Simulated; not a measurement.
Given:

Starting cell, MoSe2 (2H-MoS2 type, space group P6_3/mmc):

```
MoSe2
1.0
    3.27711     0.00000     0.00000
   -1.63855     2.83806     0.00000
    0.00000     0.00000    12.73180
Mo Se
2 4
Direct
  0.33333   0.66667   0.25000
  0.66667   0.33333   0.75000
  0.33333   0.66667   0.61852
  0.66667   0.33333   0.11852
  0.66667   0.33333   0.38148
  0.33333   0.66667   0.88148
```

Scan: atom 1 (Mo, nearest neighbour Se at 2.526 Å; its periodic images, 3.3 Å or more away, move with it) is displaced towards the nearest neighbour, direction (0.649, -0.374, -0.663) in Cartesian axes, by s. The other atoms stay.

Level of theory: PBE-D3(BJ) (plane waves to 420 eV, PAW, scalar-relativistic). k mesh 9×9×2 (Γ-centred), Fermi-Dirac smearing 0.05 eV. The energy includes the smearing's −TS. Left out: 3 of 11 points, with atoms too close for the PAW data. As the smearing reaches across the gap at some points, energies and forces of such displacements shift with the k mesh and the smearing. MoSe2 is run without spin polarisation. MoSe2 was relaxed with its symmetry unable to fall. ΔE is measured from the undisplaced structure.

The scan covers s from -0.608 to 0.456 Å in 8 points.

**Question.** Is this a single well or a double well?

**Answer.** A single well with its minimum at or next to zero displacement.

**Question.** Is the energy the same for displacements of ±0.456 Å, and if not, which side lies higher?

**Answer.** Not even: the positive side lies higher at ±0.456 Å. With its periodic images moving along, the atom's site symmetry in this cell is -6m2.

**Question.** What force acts on the atom along the line at s = -0.608 Å?

**Answer.** 10.9 eV/Å.

**Question.** What is the force constant k = d²E/ds² of this move at s = 0?

**Answer.** 21.6 eV/Å².

(For displaced atoms, the force is minus the slope of the energy, and its curvature is a force constant, which sets phonon frequencies.)
